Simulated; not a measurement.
Starting cell, NbN (rock salt):

```
CELL_PARAMETERS angstrom
      0.00000     4.41122     4.41122
      2.20561     2.20561     4.41122
      2.20561     2.20561     0.00000
ATOMIC_POSITIONS crystal
  N  0.00000 0.00000 0.00000
  N  0.50000 0.00000 0.00000
  Nb 0.00000 0.50000 0.50000
  Nb 0.50000 0.50000 0.50000
```

A phonon eigenvector at X = (0.5, 0.5, 0.0) is frozen into this cell: atom i moves by Q times the vector below, so Q is the largest atomic displacement, in Å. The cell is held. It is one choice among 2 degenerate patterns. (q is in reciprocal vectors of the primitive cell; the cell shown is doubled to hold the pattern.)

```csv
atom,x,y,z
N1,0.000,0.965,0.000
N2,0.000,-0.965,0.000
Nb3,0.000,-1.000,0.000
Nb4,0.000,1.000,0.000
```

Computed with r2SCAN (plane waves to 500 eV, PAW, scalar-relativistic). k mesh 18×18×18 (Γ-centred), Fermi-Dirac smearing 0.05 eV. The energy includes the smearing's −TS. With partly filled bands, energies and forces of such displacements shift with the k mesh and the smearing. NbN is run without spin polarisation. NbN was relaxed with its symmetry unable to fall. This is a high-temperature form of NbN. The zero of ΔE is the undisplaced structure.

Successive frames, forces in eV/Å:

```tsv
frame	ΔE (meV/cell)	F on N1	F on N2	F on Nb3	F on Nb4
Q = -0.046 Å	-11	(0.000, -0.054, 0.000)	(0.000, 0.054, 0.000)	(0.000, 0.230, 0.000)	(0.000, -0.230, 0.000)
Q = 0.000 Å	0	(0.000, 0.000, 0.000)	(0.000, 0.000, 0.000)	(0.000, 0.000, 0.000)	(0.000, 0.000, 0.000)
Q = 0.046 Å	-11	(0.000, 0.054, 0.000)	(0.000, -0.054, 0.000)	(0.000, -0.230, 0.000)	(0.000, 0.230, 0.000)
Q = 0.092 Å	-44	(0.000, 0.049, 0.000)	(0.000, -0.049, 0.000)	(0.000, -0.266, 0.000)	(0.000, 0.266, 0.000)
```

Task: What are the energy and the forces in the next frame, Q = 0.138 Å?

Result: ΔE (meV/cell) = -53.

```json
[
 {"atom": "N1", "Fx": "0.000", "Fy": "-0.101", "Fz": "0.000"},
 {"atom": "N2", "Fx": "0.000", "Fy": "0.101", "Fz": "0.000"},
 {"atom": "Nb3", "Fx": "0.000", "Fy": "0.089", "Fz": "0.000"},
 {"atom": "Nb4", "Fx": "0.000", "Fy": "-0.089", "Fz": "0.000"}
]
```

(For displaced atoms, the force is minus the slope of the energy, and its curvature is a force constant, which sets phonon frequencies.)
